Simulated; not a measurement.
Input:

Input:
```yaml
crystal:
  lattice:
    - [2.8886372163, 0.0, 0.0]
    - [0.0, 2.8886372163, 0.0]
    - [0.0, 0.0, 3.5962500382]
  atoms:
    - { symbol: Cu, position: [0.5, 0.5, 0.5] }
    - { symbol: Au, position: [0.0, 0.0, 0.0] }
kpoints:
  mp_grid: { grid: [14, 14, 11] }
basis: { xc_grid: 2 }
hamiltonian:
  xc: pbe
  pseudopotentials: { kind: paw }
scf:
  occupations: { method: gaussian, width: 0.1 }
relax:
  f_tol: 0.01
  max_steps: 60
  cell: { stress_tol: 0.015 }
output: { eigenvalues: true }
```

Output (shortened):

```
Pseudopotential: Cu, paw, valence charge 19
Pseudopotential: Au, paw, valence charge 19
Functional definition: PBE
Crystal: 2 atoms, lattice volume = 30.008 Å³
Basis set: ecut = 420 eV, 577 PW (Γ), exchange–correlation on 40×40×50 points (8 copies of the dense FFT grid, shifted against one another)
Bands: 23, of which v1, the nominal top of the filled ones, is band 19 counted from 1 (18 counted from 0)
Symmetry: 16 space group operations
Space group: P4/mmm (ITA 123), of the structure as read, at distance tolerance 3.1e-5 Å
k-points: 216 of 2156
SCF 1 converged in 7 iterations: F = -19774.609121 eV  dr2 = 1.04e-8
relax step   1: F+E_penalty+E_count = -19774.60912124 eV  Δ(F+E_penalty+E_count) = +0.000e0 eV  max|allowed force component| = 0.0 eV/Å  Δτ_max = 0.0000 Å  P = -0.057 GPa  Ω = 30.008 Å³  (7 SCF iters, dr2 threshold 1.00e-7 eV, accepted)
Crystal: 2 atoms, lattice volume = 29.982 Å³
SCF 2 converged in 6 iterations: F = -19774.609391 eV  dr2 = 2.36e-9
relax step   2: F+E_penalty+E_count = -19774.60939101 eV  Δ(F+E_penalty+E_count) = -2.698e-4 eV  max|allowed force component| = 0.0 eV/Å  Δτ_max = 0.0000 Å  P = +0.083 GPa  Ω = 29.982 Å³  energy of the carried Pulay correction = +1.207e-5 eV  (6 SCF iters, …
Crystal: 2 atoms, lattice volume = 30.067 Å³
Basis set: ecut = 420 eV, 593 PW (Γ), exchange–correlation on 40×40×50 points (8 copies of the dense FFT grid, shifted against one another)
SCF 3 converged in 6 iterations: F = -19774.609407 eV  dr2 = 3.69e-9
relax step   3: F+E_penalty+E_count = -19774.60940653 eV  Δ(F+E_penalty+E_count) = -1.553e-5 eV  max|allowed force component| = 0.0 eV/Å  Δτ_max = 0.0000 Å  P = -0.284 GPa  Ω = 30.067 Å³  energy of the carried Pulay correction = -3.519e-5 eV  (6 SCF iters, …
Crystal: 2 atoms, lattice volume = 29.997 Å³
SCF 4 converged in 6 iterations: F = -19774.609513 eV  dr2 = 1.16e-9
relax step   4: F+E_penalty+E_count = -19774.60951329 eV  Δ(F+E_penalty+E_count) = -1.068e-4 eV  max|allowed force component| = 0.0 eV/Å  Δτ_max = 0.0000 Å  P = +0.035 GPa  Ω = 29.997 Å³  energy of the carried Pulay correction = +1.907e-6 eV  (6 SCF iters, …
Crystal: 2 atoms, lattice volume = 30.004 Å³
SCF 5 converged in 6 iterations: F = -19774.609511 eV  dr2 = 3.60e-11
relax step   5: F+E_penalty+E_count = -19774.60951088 eV  Δ(F+E_penalty+E_count) = +2.406e-6 eV  max|allowed force component| = 0.0 eV/Å  Δτ_max = 0.0000 Å  P = +0.001 GPa  Ω = 30.004 Å³  energy of the carried Pulay correction = -1.706e-6 eV  (6 SCF iters, …
Crystal: 2 atoms, lattice volume = 30.004 Å³
SCF 6 converged in 10 iterations: F = -19774.609506 eV  dr2 = 3.40e-17
relax step   6: F+E_penalty+E_count = -19774.60950640 eV  Δ(F+E_penalty+E_count) = +4.486e-6 eV  max|allowed force component| = 0.0 eV/Å  Δτ_max = 0.0000 Å  P = +0.001 GPa  Ω = 30.004 Å³  stress off target by 3.55e-3 GPa  SCF on the basis re-selected at this …
SCF converged after 10 iterations
Stability not checked: this state was not tested for a lower state beside it, because too few of the mixer's solves of this state at the end of the SCF gave a …
Free energy (F): -19774.609506 eV
Harris-Foulkes:  -19774.609506 eV  (|F-HF|=0.00e0)
Internal energy: -19774.606348 eV  (E = F + TS)
E sigma→0 (E₀):  -19774.607927 eV
Entropy (-TS):   -0.003158 eV (-1.579 meV/atom)
Fermi energy:    18.191780 eV
--- Per-component energies (eV) ---
  E_band       = -581.485082
  E_kinetic    = 903.671685
  E_local      = -5995.657187  (includes V_loc(G=0)·N_el)
  E_nonlocal   = 468.518357
  E_hartree    = 2626.729711
  E_xc         = -316.900849
  E_vxc        = -389.924389  (∫ρ·V_xc dr)
  E_paw        = -11373.832479  (= ΣΔE_a)
  E_vpaw       = -821.554675  (= ΣTr[D̂ρ^β])
  E_aug_tail   = 0.001705  (compensation charges beyond the density's cutoff)
  E_ewald      = -6087.137291
  E_smearing   = -0.003158  (= −TS)
  E_closure    = 0.000000  (closes the sum)
  Σ components = -19774.609506   (vs F -19774.609506, Δ=0.00e0)
--- Forces (eV/Å), atoms counted from 1 ---
  atom   1  Cu     0.00000000     0.00000000     0.00000000
  atom   2  Au     0.00000000     0.00000000     0.00000000
  max |Σ_I F_I| component: 0.0 eV/Å
--- Stress (GPa, compression-positive) ---
        0.002804       0.000000       0.000000
        0.000000       0.002804       0.000000
        0.000000       0.000000      -0.003545
  P = ⅓ Tr σ = 0.0007 GPa (0.007 kbar)
--- Band table (eV; the first three rows and the last of 216) ---
  k-point 0: bands = ["-93.9669", "-87.4659", "-51.3572", "-51.3462", "-51.3462", "-38.8916", "-38.8464", "-38.8464", "8.7376", "11.9550", "12.0771", "14.2594", "14.2594", "15.1734", "15.6010", "16.2205", "16.5989", "16.8030", "16.8030", "20.9259", "26.7017", …
  k-point 1: bands = ["-93.9669", "-87.4659", "-51.3573", "-51.3462", "-51.3462", "-38.8921", "-38.8464", "-38.8464", "8.8436", "11.9763", "12.1140", "14.2756", "14.2756", "15.1911", "15.5704", "16.1967", "16.5787", "16.7372", "16.7372", "20.2352", "27.5535", …
  k-point 2: bands = ["-93.9669", "-87.4659", "-51.3573", "-51.3462", "-51.3462", "-38.8936", "-38.8464", "-38.8464", "9.1524", "12.0355", "12.2167", "14.3225", "14.3225", "15.2411", "15.4866", "16.1251", "16.5216", "16.5617", "16.5617", "18.8239", "28.4187", …
  k-point 215: bands = ["-93.9654", "-87.4575", "-51.3583", "-51.3583", "-51.3554", "-38.9548", "-38.9548", "-38.8769", "11.9729", "12.6848", "12.6848", "14.7201", "15.1782", "15.1782", "15.3639", "16.2075", "16.4544", "16.6069", "23.2804", "23.4228", …
--- Relaxed structure (5 steps of the walk, 5 accepted, 1 SCFs on fresh bases) ---
  F+E_penalty+E_count = -19774.60950640 eV   max|allowed force component| = 0.0 eV/Å   (the final SCF, on the basis selected at the relaxed cell)
  cell:  # Å, volume = 30.0038 Å³
    - [2.877218924335044, 0.0, 0.0]
    - [0.0, 2.877218924335044, 0.0]
    - [0.0, 0.0, 3.6243491897576403]
  atoms:
    - { symbol: Cu, position: [0.49999999999999994, 0.49999999999999994, 0.5] }
    - { symbol: Au, position: [0.0, 0.0, 0.0] }
```

Cost: roughly 70 core-seconds on shared cores.

The cell was relaxed with PBE under the symmetry of its start. No spin polarisation was allowed. Scalar-relativistic: spin–orbit coupling is off unless named, which matters more the heavier the elements.

Potentials: the later of the program's two PAW sets.

The program is a plane-wave DFT code.
